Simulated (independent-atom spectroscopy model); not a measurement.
# X-ray reflectivity of La₂O₃ / NbN / Si

Calculated: specular X-ray reflectivity by Parratt recursion with Névot-Croce roughness and Henke factors; no beam divergence or background; θ is the grazing angle of incidence, not 2θ. Photon energy 8047.8 eV; layers from the top.

| layer | density (g/cm³) | thickness (nm) | roughness of its top (nm) |
| --- | --- | --- | --- |
| La₂O₃ | 5.57 | 35.1 | 0.47 |
| NbN | 8.09 | 3.03 | 0.29 |
| Si | 2.33 | substrate | 0.24 |

```
θ (°)  log₁₀ R
 0.08    -0.03
 0.11    -0.05
 0.14    -0.06
 0.17    -0.08
  0.2    -0.10
 0.23    -0.13
 0.26    -0.18
 0.29    -0.28
 0.32    -0.55
 0.35    -0.80
 0.38    -1.32
 0.41    -1.18
 0.44    -1.51
 0.47    -2.00
  0.5    -1.47
 0.53    -1.88
 0.56    -2.72
 0.59    -1.77
 0.62    -1.92
 0.65    -3.76
 0.68    -2.22
 0.71    -2.00
 0.74    -2.58
 0.77    -3.19
  0.8    -2.27
 0.83    -2.35
 0.86    -3.39
 0.89    -2.91
 0.92    -2.47
 0.95    -2.74
 0.98    -4.31
 1.01    -2.95
 1.04    -2.73
 1.07    -3.19
  1.1    -4.35
 1.13    -3.10
 1.16    -3.04
 1.19    -3.71
 1.22    -4.16
 1.25    -3.33
 1.28    -3.41
 1.31    -4.42
 1.34    -4.09
 1.37    -3.60
  1.4    -3.86
 1.43    -5.20
 1.46    -4.08
 1.49    -3.90
 1.52    -4.47
 1.55    -4.74
```

The reflectivity stays below one half from 0.32° on. Away from its ends the grid shows 11 minima deeper than 0.02 in log₁₀ R, and log₁₀ R is -4.7 at 1.55°. Above the critical angle this step would barely resolve the fastest fringes.
